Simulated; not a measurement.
MgB$_{2}$, in the lowest of the structures calculated here: P6/mmm (No. 191), hP3; a = b = 3.0632 Å, c = 3.4998 Å, α = β = 90.00°, γ = 120.00°; Mg 1a (0.000, 0.000, 0.000); B 2d (0.333, 0.667, 0.500). Level of theory: PBEsol (plane waves to 420 eV, PAW, scalar-relativistic). Element references, the lowest calculated here: Mg (P6₃/mmc), B (R-3m).

Problem. Predict the formation energy of this P6/mmm form of MgB2 from the elements from PBEsol.

Solution. -0.13 eV/atom.

Static energies, no anion corrections, no zero-point energy. Values are rounded to 0.01 eV/atom. The compounds carry no spin polarisation.
